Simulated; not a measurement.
A run. Input:

Input:
```yaml
crystal:
  lattice:
    - [0.0, 2.8799132724, 2.8799132724]
    - [2.8799132724, 0.0, 2.8799132724]
    - [2.8799132724, 2.8799132724, 0.0]
  atoms:
    - { symbol: Y, position: [0.5, 0.5, 0.5] }
    - { symbol: Se, position: [0.0, 0.0, 0.0] }
kpoints:
  mp_grid: { grid: [12, 12, 12] }
hamiltonian:
  xc: r2scan
  pseudopotentials: { kind: paw }
scf:
  occupations: { method: gaussian, width: 0.05 }
relax:
  f_tol: 0.01
  max_steps: 60
  cell: { stress_tol: 0.008 }
output: { eigenvalues: true }
```

Output (shortened):

```
Pseudopotential: Y, paw, valence charge 11
Pseudopotential: Se, paw, valence charge 16
Functional definition: r2SCAN
Crystal: 2 atoms, lattice volume = 47.771 Å³
Basis set: ecut = 500 eV, 1243 PW (Γ), exchange–correlation on 120×120×120 points (64 copies of the dense FFT grid, shifted against one another)
Bands: 18, of which v1, the nominal top of the filled ones, is band 14 counted from 1 (13 counted from 0)
Symmetry: 48 space group operations
Space group: Fm-3m (ITA 225), of the structure as read, at distance tolerance 3.6e-5 Å
k-points: 72 of 1728
SCF iter   1: F=—  HF=-9341.847369 eV  |F-HF|=—  |Δ(HF+E_count)|=         —  Δρ=5.96e-3  dr2=2.81e-2  dr2_τ=9.87e-3  ethr=1.77e-3  ⟨swp⟩=5.8  Hψ=6097  notcnv=0
preconditioner: auto → none
SCF iter   2: F=—  HF=-9341.893319 eV  |F-HF|=—  |Δ(HF+E_count)|=   4.59e-2  Δρ=2.46e-3  dr2=1.28e-3  dr2_τ=7.54e-4  ethr=1.04e-4  ⟨swp⟩=2.7  Hψ=2995  notcnv=0  defer=28
SCF iter   3: F=—  HF=-9341.893773 eV  |F-HF|=—  |Δ(HF+E_count)|=   4.54e-4  Δρ=1.26e-3  dr2=3.60e-4  dr2_τ=1.65e-5  ethr=4.75e-6  ⟨swp⟩=2.0  Hψ=2238  notcnv=0  defer=28
SCF iter   4: F=—  HF=-9341.893962 eV  |F-HF|=—  |Δ(HF+E_count)|=   1.90e-4  Δρ=5.19e-4  dr2=6.39e-5  dr2_τ=3.19e-6  ethr=1.33e-6  ⟨swp⟩=2.2  Hψ=1615  notcnv=0  defer=28
SCF iter   5: F=—  HF=-9341.893969 eV  |F-HF|=—  |Δ(HF+E_count)|=   6.96e-6  Δρ=1.03e-4  dr2=3.14e-6  dr2_τ=1.77e-7  ethr=2.37e-7  ⟨swp⟩=2.0  Hψ=2247  notcnv=0  defer=28
SCF iter   6: F=—  HF=-9341.893969 eV  |F-HF|=—  |Δ(HF+E_count)|=   3.84e-7  Δρ=5.29e-5  dr2=1.74e-6  dr2_τ=3.99e-8  ethr=1.16e-8  ⟨swp⟩=2.0  Hψ=2247  notcnv=0  defer=28
SCF iter   7: F=-9341.893969 eV  HF=-9341.893969 eV  |F-HF|=7.68e-9  |Δ(HF+E_count)|=   1.03e-7  Δρ=8.50e-6  dr2=4.32e-8  dr2_τ=5.49e-10  ethr=3.70e-10  ⟨swp⟩=4.6  Hψ=5066  notcnv=0
SCF 1 converged in 7 iterations: F = -9341.893969 eV  dr2 = 4.32e-8
relax step   1: F+E_penalty+E_count = -9341.89396856 eV  Δ(F+E_penalty+E_count) = +0.000e0 eV  max|allowed force component| = 0.0 eV/Å  Δτ_max = 0.0000 Å  P = -0.049 GPa  Ω = 47.771 Å³  (7 SCF iters, dr2 threshold 1.00e-7 eV, accepted)
Crystal: 2 atoms, lattice volume = 47.709 Å³
iter 1 solved again at ethr=1.06e-8 eV; its pass at ethr=3.10e-3 eV (dr2=2.85e-6 eV) is discarded
SCF iter   1: F=—  HF=-9341.893947 eV  |F-HF|=—  |Δ(HF+E_count)|=         —  Δρ=5.78e-5  dr2=2.99e-6  dr2_τ=1.43e-5  ethr=1.06e-8  ⟨swp⟩=2.0  Hψ=7195  notcnv=0
preconditioner: auto → Kerker (q_TF=auto, 2.481 Å⁻¹)
SCF iter   2: F=—  HF=-9341.893976 eV  |F-HF|=—  |Δ(HF+E_count)|=   2.88e-5  Δρ=3.21e-5  dr2=7.65e-7  dr2_τ=2.13e-8  ethr=1.06e-8  ⟨swp⟩=2.0  Hψ=1915  notcnv=0
SCF iter   3: F=—  HF=-9341.893976 eV  |F-HF|=—  |Δ(HF+E_count)|=   2.08e-7  Δρ=1.28e-5  dr2=1.12e-7  dr2_τ=1.04e-8  ethr=2.83e-9  ⟨swp⟩=3.0  Hψ=2249  notcnv=0
SCF iter   4: F=—  HF=-9341.893976 eV  |F-HF|=—  |Δ(HF+E_count)|=   1.09e-8  Δρ=4.94e-6  dr2=1.17e-8  dr2_τ=6.68e-10  ethr=4.16e-10  ⟨swp⟩=2.0  Hψ=2243  notcnv=0
SCF iter   5: F=-9341.893976 eV  HF=-9341.893976 eV  |F-HF|=2.66e-9  |Δ(HF+E_count)|=   7.90e-9  Δρ=2.20e-6  dr2=2.73e-9  dr2_τ=1.83e-10  ethr=2.24e-11  ⟨swp⟩=4.0  Hψ=3859  notcnv=0
SCF 2 converged in 5 iterations: F = -9341.893976 eV  dr2 = 2.73e-9
relax step   2: F+E_penalty+E_count = -9341.89397586 eV  Δ(F+E_penalty+E_count) = -7.302e-6 eV  max|allowed force component| = 0.0 eV/Å  Δτ_max = 0.0000 Å  P = +0.061 GPa  Ω = 47.709 Å³  energy of the carried Pulay correction = +9.454e-6 eV  (5 SCF iters, dr2 …
Crystal: 2 atoms, lattice volume = 47.743 Å³
iter 1 solved again at ethr=3.71e-9 eV; its pass at ethr=3.10e-3 eV (dr2=1.00e-6 eV) is discarded
SCF iter   1: F=—  HF=-9341.893969 eV  |F-HF|=—  |Δ(HF+E_count)|=         —  Δρ=3.33e-5  dr2=1.04e-6  dr2_τ=4.35e-6  ethr=3.71e-9  ⟨swp⟩=2.0  Hψ=7177  notcnv=0
preconditioner: auto → Kerker (q_TF=auto, 2.481 Å⁻¹)
SCF iter   2: F=—  HF=-9341.893977 eV  |F-HF|=—  |Δ(HF+E_count)|=   8.53e-6  Δρ=1.70e-5  dr2=2.37e-7  dr2_τ=6.56e-9  ethr=3.71e-9  ⟨swp⟩=2.0  Hψ=1915  notcnv=0
SCF iter   3: F=—  HF=-9341.893977 eV  |F-HF|=—  |Δ(HF+E_count)|=   8.77e-8  Δρ=6.50e-6  dr2=3.03e-8  dr2_τ=3.07e-9  ethr=8.77e-10  ⟨swp⟩=3.0  Hψ=2239  notcnv=0
SCF iter   4: F=—  HF=-9341.893977 eV  |F-HF|=—  |Δ(HF+E_count)|=   3.73e-9  Δρ=2.45e-6  dr2=2.42e-9  dr2_τ=2.12e-10  ethr=1.12e-10  ⟨swp⟩=3.0  Hψ=2296  notcnv=0
SCF iter   5: F=—  HF=-9341.893977 eV  |F-HF|=—  |Δ(HF+E_count)|=   1.36e-9  Δρ=1.06e-6  dr2=5.51e-10  dr2_τ=4.54e-11  ethr=8.98e-12  ⟨swp⟩=2.2  Hψ=2135  notcnv=0
SCF iter   6: F=—  HF=-9341.893977 eV  |F-HF|=—  |Δ(HF+E_count)|=  4.87e-10  Δρ=3.02e-7  dr2=6.02e-11  dr2_τ=8.29e-13  ethr=2.04e-12  ⟨swp⟩=3.0  Hψ=2386  notcnv=0
SCF iter   7: F=—  HF=-9341.893977 eV  |F-HF|=—  |Δ(HF+E_count)|=  6.55e-11  Δρ=9.66e-8  dr2=5.71e-12  dr2_τ=2.44e-13  ethr=2.23e-13 (applied; sched 1.00e-12)  ⟨swp⟩=2.0  Hψ=1833  notcnv=0
SCF iter   8: F=—  HF=-9341.893977 eV  |F-HF|=—  |Δ(HF+E_count)|=    0.00e0  Δρ=3.88e-8  dr2=7.78e-13  dr2_τ=5.72e-14  ethr=2.11e-14 (applied; sched 1.00e-12)  ⟨swp⟩=2.0  Hψ=1623  notcnv=0
SCF iter   9: F=-9341.893977 eV  HF=-9341.893977 eV  |F-HF|=1.82e-12  |Δ(HF+E_count)|=  1.82e-12  Δρ=1.02e-8  dr2=6.60e-14  dr2_τ=3.71e-15  ethr=1.00e-12  ⟨swp⟩=4.0  Hψ=4019  notcnv=0
SCF 3 converged in 9 iterations: F = -9341.893977 eV  dr2 = 6.60e-14
relax step   3: F+E_penalty+E_count = -9341.89397716 eV  Δ(F+E_penalty+E_count) = -8.604e-6 eV  max|allowed force component| = 0.0 eV/Å  Δτ_max = 0.0000 Å  P =  0.000 GPa  Ω = 47.743 Å³  energy of the carried Pulay correction = +4.228e-6 eV  (9 SCF iters, accepted)
Crystal: 2 atoms, lattice volume = 47.743 Å³
iter 1 solved again at ethr=2.57e-8 eV; its pass at ethr=3.10e-3 eV (dr2=6.94e-6 eV) is discarded
SCF iter   1: F=—  HF=-9341.893968 eV  |F-HF|=—  |Δ(HF+E_count)|=         —  Δρ=1.87e-6  dr2=1.71e-10  dr2_τ=1.39e-9  ethr=2.57e-8  ⟨swp⟩=3.1  Hψ=9953  notcnv=0
preconditioner: auto → Kerker (q_TF=auto, 2.481 Å⁻¹)
SCF iter   2: F=—  HF=-9341.893968 eV  |F-HF|=—  |Δ(HF+E_count)|=   9.16e-8  Δρ=9.61e-7  dr2=4.46e-11  dr2_τ=6.99e-11  ethr=6.32e-13 (applied; sched 1.00e-12)  ⟨swp⟩=2.9  Hψ=2496  notcnv=0
SCF iter   3: F=—  HF=-9341.893968 eV  |F-HF|=—  |Δ(HF+E_count)|=  1.16e-10  Δρ=1.14e-7  dr2=7.33e-13  dr2_τ=1.25e-12  ethr=1.65e-13 (applied; sched 1.00e-12)  ⟨swp⟩=2.0  Hψ=1779  notcnv=0
SCF iter   4: F=-9341.893968 eV  HF=-9341.893968 eV  |F-HF|=1.82e-12  |Δ(HF+E_count)|=    0.00e0  Δρ=1.75e-8  dr2=8.73e-14  dr2_τ=1.84e-14  ethr=1.00e-12  ⟨swp⟩=4.7  Hψ=4797  notcnv=0
SCF 4 converged in 4 iterations: F = -9341.893968 eV  dr2 = 8.73e-14
relax step   4: F+E_penalty+E_count = -9341.89396799 eV  Δ(F+E_penalty+E_count) = +9.172e-6 eV  max|allowed force component| = 0.0 eV/Å  Δτ_max = 0.0000 Å  P =  0.000 GPa  Ω = 47.743 Å³  stress off target by 3.21e-4 GPa  SCF on the basis re-selected at this …
basis re-selected at this cell: Δ(F+E_penalty+E_count) = +9.172e-6 eV, ΔP =  0.000 GPa vs the last step
the relaxation is at rest under the 48 symmetry operations that the run kept from its start: a minimum is not shown …
SCF converged after 4 iterations
Stability not checked: this state was not tested for a lower state beside it, because too few of the mixer's solves of this state at the end of the SCF gave a …
Free energy (F): -9341.893968 eV
Harris-Foulkes:  -9341.893968 eV  (|F-HF|=1.82e-12)
Internal energy: -9341.893620 eV  (E = F + TS)
E sigma→0 (E₀):  -9341.893794 eV
Entropy (-TS):   -0.000348 eV (-0.174 meV/atom)
Fermi energy:    12.901074 eV
--- Per-component energies (eV) ---
  E_band       = -457.064426
  E_kinetic    = 427.360101
  E_local      = -2908.065729  (includes V_loc(G=0)·N_el)
  E_nonlocal   = -546.189272
  E_hartree    = 1362.959726
  E_xc         = -268.847193
  E_vxc        = -330.891199  (∫ρ·V_xc dr)
  E_paw        = -4766.562935  (= ΣΔE_a)
  E_vpaw       = 157.674593  (= ΣTr[D̂ρ^β])
  E_aug_tail   = -0.000202  (compensation charges beyond the density's cutoff)
  E_vtau       = 17.127824  (kinetic-family band-sum trace: ∫τ·v_τ [+ j·A + Jᵃ·Aᵃ] dr)
  E_ewald      = -2640.629391
  E_core_change = -1.918724  (= ΣΔE_core)
  E_smearing   = -0.000348  (= −TS)
  E_closure    = 0.000000  (closes the sum)
  Σ components = -9341.893968   (vs F -9341.893968, Δ=0.00e0)
  [band-id]    e_kinetic+e_local+e_nonlocal+2·e_hartree+e_vxc+e_vpaw+e_augmentation_tail+e_vtau = -457.064434   (vs E_band -457.064426, Δ=-7.31e-6)
--- Forces (eV/Å), atoms counted from 1 ---
  atom   1  Y      0.00000000     0.00000000     0.00000000
  atom   2  Se     0.00000000     0.00000000     0.00000000
  max |Σ_I F_I| component: 0.0 eV/Å
--- Stress (GPa, compression-positive) ---
       -0.000321       0.000000       0.000000
        0.000000      -0.000321       0.000000
        0.000000       0.000000      -0.000321
  P = ⅓ Tr σ = -0.0003 GPa (-0.003 kbar)
--- Band table (eV; the first three rows and the last of 72) ---
  k-point 0: bands = ["-37.2443", "-37.2443", "-37.2333", "-37.2333", "-37.2333", "-32.5806", "-11.8859", "-11.8859", "-11.8859", "-3.1138", "9.3736", "9.3736", "9.3736", "12.6781", "12.6781", "12.6781", "13.4791", "13.4791"]
  k-point 1: bands = ["-37.2443", "-37.2443", "-37.2333", "-37.2333", "-37.2333", "-32.5796", "-11.9053", "-11.8869", "-11.8869", "-3.0500", "8.9444", "9.1738", "9.1738", "12.7716", "12.8105", "12.8105", "13.7904", "13.7904"]
  k-point 2: bands = ["-37.2443", "-37.2443", "-37.2333", "-37.2333", "-37.2333", "-32.5767", "-11.9577", "-11.8897", "-11.8897", "-2.8720", "8.0456", "8.7321", "8.7321", "12.9146", "13.1513", "13.1513", "14.6083", "14.6083"]
  k-point 71: bands = ["-37.2449", "-37.2442", "-37.2332", "-37.2332", "-37.2330", "-32.5589", "-12.0203", "-12.0203", "-11.9807", "-2.3073", "7.2800", "7.3515", "7.3515", "13.7141", "13.7141", "15.3175", "15.8671", "16.0915"]
--- Relaxed structure (3 steps of the walk, 2 accepted, 1 SCFs on fresh bases) ---
  F+E_penalty+E_count = -9341.89396799 eV   max|allowed force component| = 0.0 eV/Å   (the final SCF, on the basis selected at the relaxed cell)
  cell:  # Å, volume = 47.7434 Å³
    - [0.0, 2.879350336012459, 2.879350336012459]
    - [2.879350336012459, 0.0, 2.879350336012459]
    - [2.879350336012459, 2.879350336012459, 0.0]
  atoms:
    - { symbol: Y, position: [0.5, 0.5, 0.5] }
    - { symbol: Se, position: [1.89277037830149e-47, -1.7027013863381604e-47, -2.0986784529284304e-47] }
```

Cost: around 28 core-seconds (rough) on shared cores.

The workflow started from a Materials Project entry (that database holds measured and hypothetical structures alike); the Crystallography Open Database files this formula in space group No. 225, but the cells were not matched. Its standing as an ambient phase is unchecked. The r²SCAN relaxation kept the symmetry of its start; its stability against distortions is not shown here. The run is not spin-polarised. Spin–orbit coupling is left out wherever it is not named.

Potentials: the later of the program's two PAW sets.

The program is a plane-wave DFT code.
